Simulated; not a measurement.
With DFT-PBE with PAW potentials, BaTiO$_{3}$ in the trigonal phase (R3m; Ba on 3a, Ti on 3a, O on 9b) relaxes to a = 5.726 Å, c = 7.069 Å. Ba has 12 nearest neighbours from 2.78 Å (cuboctahedral). Its formation energy from the elements is -3.09 eV/atom, with no fitted shifts.

It is gapped at this level: 2.62 eV (indirect). The electron mass is 1.2, 2.0, 2.3 mₑ (principal values). The hole mass is 1.3, 1.3, 2.5 mₑ (principal values).

An equation-of-state fit gives a bulk modulus of 95.1 GPa.

This is a known low-temperature phase of the composition, computed here at zero pressure and temperature. The PBE relaxation kept the symmetry of its start; whether a distortion lowers the energy is not shown. The run is not spin-polarised. The references are the lowest solids computed at this level, not always the standard phases (solids in place of the gases). Scalar-relativistic: spin–orbit coupling is off unless named, which matters more the heavier the elements.

Potentials: the later of the program's two PAW sets.
